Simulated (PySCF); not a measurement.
A molecule has these computed properties:

| Item | Value |
|---|---|
| mean static polarisability (CAM-B3LYP/def2-TZVPD, PySCF; gas phase, geometry B3LYP-D3(BJ)/def2-TZVP) | 53.9 bohr³ |
| highest occupied level (PBE/def2-TZVPD, PySCF; gas phase, geometry B3LYP-D3(BJ)/def2-TZVP) | -7.79 eV |
| highest occupied level (PBE0/def2-TZVPD, PySCF; gas phase, geometry B3LYP-D3(BJ)/def2-TZVP) | -9.15 eV |
| highest occupied level (CAM-B3LYP/def2-TZVPD, PySCF; gas phase, geometry B3LYP-D3(BJ)/def2-TZVP) | -10.53 eV |
| mean static polarisability (PBE0/def2-TZVPD, PySCF; gas phase, geometry B3LYP-D3(BJ)/def2-TZVP) | 54.1 bohr³ |
| dipole moment (PBE/def2-TZVPD, PySCF; gas phase, geometry B3LYP-D3(BJ)/def2-TZVP) | 1.15 D |
| orbital gap (CAM-B3LYP/def2-TZVPD, PySCF; gas phase, geometry B3LYP-D3(BJ)/def2-TZVP) | 11.05 eV |
| dipole moment (CAM-B3LYP/def2-TZVPD, PySCF; gas phase, geometry B3LYP-D3(BJ)/def2-TZVP) | 1.30 D |
| dipole moment (PBE0/def2-TZVPD, PySCF; gas phase, geometry B3LYP-D3(BJ)/def2-TZVP) | 1.24 D |

**Question.** To which candidate do these values belong?
A. CdClF (SMILES [F][Cd][Cl])
B. CCl3 (SMILES Cl[C](Cl)Cl, multiplicity 2)
C. BrSi (SMILES [Si]Br, multiplicity 2)
D. H2Cl2Si (SMILES Cl[SiH2]Cl)

**Answer.** D, H2Cl2Si (SMILES Cl[SiH2]Cl). The others differ: CCl3 (SMILES Cl[C](Cl)Cl, multiplicity 2) has dipole moment 0.10 D (PBE0/def2-TZVPD, PySCF; gas phase, geometry B3LYP-D3(BJ)/def2-SVP) and dipole moment 0.13 D (PBE/def2-TZVPD, PySCF; gas phase, geometry B3LYP-D3(BJ)/def2-SVP); CdClF (SMILES [F][Cd][Cl]) has dipole moment 0.59 D (CAM-B3LYP/def2-TZVPD, PySCF) and dipole moment 0.57 D (PBE/def2-TZVPD, PySCF); BrSi (SMILES [Si]Br, multiplicity 2) has dipole moment 0.58 D (PBE/def2-TZVPD, PySCF; gas phase, geometry PBE0-D3(BJ)/def2-TZVP) and dipole moment 0.77 D (PBE0/def2-TZVPD, PySCF; gas phase, geometry PBE0-D3(BJ)/def2-TZVP).
